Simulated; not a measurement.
## Screening candidate structures of Nd2H3

Method: DFT PBE, scalar-relativistic, plane waves, PAW, and for the lanthanide a 4f-in-core norm-conserving potential. The screen uses 660 eV, coarse Γ-centred meshes (up to 0.6 Å⁻¹ on the start cell), Gaussian smearing of 0.2 eV, tolerances of 0.08 eV/Å and 0.8 GPa and 16 steps at most, with the symmetry of each start kept. No spin polarisation. Energies are free energies per atom, good to about 0.1 eV/atom between metallic cells, end volumes are rough, and groups of ends are read at 0.1 Å.

The candidates are structure types from databases with the species swapped and random cells on Wyckoff sites, with guessed sizes.

```
 #              made from                        sites  V start (Å³/atom)
 1     Tb2O3 cell (P-3m1)              Nd 2d; H 2d, 1a               13.8
 2     Er2Si3 cell (Pmm2)      Nd 1b, 1d; H 1c, 1c, 1a               17.4
 3     random sites (R3m)              Nd 3a, 3a; H 9b               18.5
 4      Hf3N2 cell (R-3m)              Nd 6c; H 6c, 3a               13.9
 5     random sites (R3m)             Nd 9b, 3a; H 18c               16.5
 6   random sites (P-6m2)              Nd 1b, 1f; H 3j               15.4
 7     Zr3Cd2 cell (Pmmm)      Nd 1h, 1d; H 1c, 1b, 1a               21.4
 8    random sites (Immm)          Nd 8n; H 8l, 2b, 2d               17.9
 9  random sites (P4/mmm)              Nd 2f; H 1b, 2h               17.4
10  B3Ru2 cell (P6_3/mmc)              Nd 4f; H 2d, 4f               15.1
11    random sites (Pnnm)              Nd 4e; H 2b, 4g               15.4
12    random sites (P3m1)              Nd 1a, 1b; H 3d               16.8
13   Cu3Pd2 cell (P4/mmm)  Nd 2g, 2g; H 2h, 2h, 1d, 1a               15.2
14   random sites (Fd-3m)            Nd 16c; H 16d, 8a               15.3
15  random sites (P4/mmm)          Nd 1b, 1d; H 1c, 2h               16.1
16    K2Ga3 cell (I4/mmm)          Nd 4e, 4d; H 8i, 4e               17.0
17  random sites (P6/mmm)              Nd 3f, 1b; H 6l               18.9
18      K2Au3 cell (Immm)              Nd 4j; H 2a, 4h               16.3
19    random sites (Fmm2)              Nd 8b; H 8b, 4a               19.4
20     random sites (P-1)      Nd 1c, 1g; H 1f, 1e, 1a               16.4
21   random sites (P-62m)                  Nd 2c; H 3f               19.8
22    random sites (R-3m)      Nd 9e, 3b; H 3a, 9d, 6c               15.8
23    Cs2S3 cell (Cmc2_1)          Nd 4a, 4a; H 4a, 8b               15.6
24    random sites (Amm2)      Nd 8f; H 4e, 2b, 4c, 2b               19.6
25    random sites (Cmmm)  Nd 4l, 4h; H 2a, 4j, 4k, 2b               18.7
26  random sites (P4/mmm)      Nd 1d, 2f, 1c; H 2g, 4i               18.3
27    random sites (Cmmm)          Nd 2c, 2a; H 4l, 2b               15.4
28        B2Pt3 cell (Cm)      Nd 2a, 2a; H 2a, 2a, 2a               16.1
```

Question: Rank the ends, and say which starts fall together.

Answer: The lowest end, though stopped early, has space group R3m (No. 160) and 15.7 Å³/atom; only candidate 28 reaches it. The lowest start before relaxing, candidate 1, ends close behind. 1 other end lies within 0.1 eV/atom of it, so the top isn't resolved yet.

```tsv
#	E start (eV/atom)	E end (eV/atom)	end group	V end (Å³/atom)	finished	same end as
28	0.40	0.00	R3m	15.7	stopped early	-
1	0.07	0.03	P-3m1	15.2	yes	-
23	0.78	0.13	Cmc2_1	16.3	stopped early	-
10	0.39	0.14	P6_3/mmc	15.3	yes	-
4	0.59	0.19	R-3m	16.0	yes	-
2	0.40	0.21	Pmmm	14.4	yes	-
18	0.88	0.23	Immm	14.5	yes	-
12	1.23	0.26	P-6m2	17.0	yes	-
17	1.78	0.27	P6/mmm	15.5	stopped early	-
24	2.07	0.28	P4/mmm	16.6	yes	-
5	2.20	0.29	R3m	18.1	yes	-
8	0.86	0.30	Cmmm	16.8	yes	-
20	1.37	0.30	C2/m	16.5	stopped early	-
13	0.83	0.44	P4/mmm	17.0	yes	-
11	1.04	0.53	Immm	15.5	stopped early	-
27	0.69	0.58	Cmmm	16.7	yes	-
19	0.98	0.58	I4/mmm	21.4	yes	-
9	0.68	0.62	P4/mmm	14.8	yes	-
3	1.16	0.67	R3m	21.0	yes	-
21	1.85	0.67	P-62m	26.3	yes	-
25	1.19	0.71	Cmmm	19.7	yes	-
16	1.49	0.80	I4/mmm	17.4	yes	-
6	1.39	0.80	P-6m2	18.2	yes	-
22	1.12	0.91	R-3m	17.0	yes	-
26	1.26	0.98	P4/mmm	20.7	yes	-
14	1.47	1.09	Fd-3m	22.5	yes	-
7	2.13	1.14	P4/mmm	23.1	yes	-
15	2.01	1.15	P4/mmm	28.9	yes	-
```

Energies count from the lowest end; groups are read at 0.1 Å. Cells stopped early, at the step cap or the time limit, are upper bounds. Ends are matched loosely, so a merged end can be a slightly distorted copy, and ends listed apart can be strained forms of one structure.

With hydrogen, zero-point motion can shift such differences by 10 meV/atom or more. The runs shown took about 35 CPU minutes on Arm Neoverse V1, a shared host. Some candidate types were left out of the draw beforehand, so a known form may be missing.

The lanthanide is trivalent by construction, without f bands, f moments or other valences.
